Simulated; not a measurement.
**Data sheet: NaCuO$_{2}$ (DFT)**

NaCuO$_{2}$:
```
CELL_PARAMETERS angstrom
      3.24281     1.36815     0.00000
     -3.24281     1.36815     0.00000
     -3.09440     0.00000     5.20813
ATOMIC_POSITIONS crystal
  Na 0.00000 0.00000 0.50000
  Cu 0.00000 0.00000 0.00000
  O  0.57463 0.42537 0.22880
  O  0.42537 0.57463 0.77120
```

Space group C2/m (No. 12); conventional cell a = 6.4856 Å, b = 2.7363 Å, c = 6.0580 Å, α = 90.00°, β = 120.72°, γ = 90.00°.

Method: DFT-PBEsol with PAW potentials. Structure relaxed to zero pressure with the same functional. Other levels are named where they apply.

**Cell and energy**

- Volume per atom = 11.55 Å³
- Density = 4.26 g/cm³
- Formation energy from the elements (no fitted shifts) = -982 meV/atom

**Electronic structure**

- Band gap: 0.46 eV (indirect)
- Valence-band maximum: at A (k = 0.000, 0.000, 0.500 in fractions of the reciprocal vectors)
- Conduction-band minimum: on the D2–A line, 50 % of the way from D2 (k = 0.138, 0.138, -0.500 in fractions of the reciprocal vectors) (2 equivalent valleys)
- Smallest direct gap on the standard path: 0.90 eV
- Electron effective mass: 0.45, 0.69, 3.6 mₑ (principal values)
- Hole effective mass: 1.7, 2.9, 13 mₑ (principal values)
- HSE06 gap on the PBEsol cell: 2.54 eV

**Mechanics**

- Bulk modulus (Birch–Murnaghan fit): 52.7 GPa
- Pressure derivative B′: 3.5

**Dielectric response**

- Electronic dielectric constant ε∞ (DFPT): 3.11 (xx), 9.10 (yy), 4.73 (zz)
- Born charges (a third of the trace): Na +1.20, Cu +1.84, O -1.52 e

**Charges**

- Bader charges: Na +0.86, Cu +1.16, O -1.01 e

The first step of the workflow began from a Materials Project structure, measured or hypothetical; the Crystallography Open Database files this formula in space group No. 12, but the cells were not matched. Its standing as an ambient phase is unchecked. The cell was relaxed with PBEsol under the symmetry of its start; its stability against distortions is not shown here. The run is not spin-polarised. No Hubbard U is applied. The references are the lowest solids computed at this level, not always the standard phases (solids in place of the gases).

Potentials: the later of the program's two PAW sets.
